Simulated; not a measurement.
**ZrO2, first-principles data**

ZrO2:
```xyz
12
Lattice="10.4030 0.0000 0.0000 0.0000 3.4865 0.0000 0.0000 0.0000 3.7718" Properties=species:S:1:pos:R:3 pbc="T T T"
Zr     9.1564     2.6149     2.8335
Zr     1.2466     0.8716     0.9383
Zr     6.4481     0.8716     0.9476
Zr     3.9549     2.6149     2.8242
O      2.2465     2.6149     1.4597
O      8.1565     0.8716     2.3121
O      2.9550     0.8716     3.3456
O      7.4480     2.6149     0.4262
O      4.9158     2.6149     0.9762
O      5.4872     0.8716     2.7956
O      0.2857     0.8716     2.8621
O     10.1173     2.6149     0.9097
```

Space group Pnma (No. 62); conventional cell a = 10.403 Å, b = 3.487 Å, c = 3.772 Å, α = β = γ = 90.00°.

Method: plane-wave PAW r²SCAN. Geometry: relaxed at this level of theory. Other levels are named where they apply.

**Cell and energy**

- Volume per atom: 11.40 Å³
- Density: 5.98 g/cm³
- Formation energy from the elements (no fitted shifts): -3.69 eV/atom

**Electronic structure**

- Band gap = 4.02 eV (indirect)
- Valence-band maximum = at Γ
- Conduction-band minimum = off the standard path, at k = (0.401, 0.307, 0.000) in fractions of the reciprocal vectors
- Smallest direct gap on the standard path = 4.34 eV
- Electron effective mass = 0.89, 0.89, 4.9 mₑ (principal values)
- Electron effective mass with spin–orbit coupling = 0.84, 0.93, 6.8 mₑ (principal values)
- Hole effective mass = 1.2 along y, 1.6 along z (mₑ)
- Hole effective mass with spin–orbit coupling = 1.2 along y, 1.6 along z (mₑ)
- HSE06 gap on the r²SCAN cell = 5.12 eV
- Gap with spin–orbit coupling = 4.01 eV

**Charges**

Bader charges: Zr +2.69, O -1.36 to -1.34 e

The workflow started from a Materials Project entry (that database holds measured and hypothetical structures alike); the Crystallography Open Database copy checked does not list it. It is not the phase usual at ambient conditions (space group No. 14). Symmetry was held in the r²SCAN relaxation; its stability against distortions is not shown here. The run is not spin-polarised. The references are the lowest solids computed at this level, not always the standard phases (solids in place of the gases). Scalar-relativistic: spin–orbit coupling is off unless named, which matters more the heavier the elements.

Potentials: the later of the program's two PAW sets.
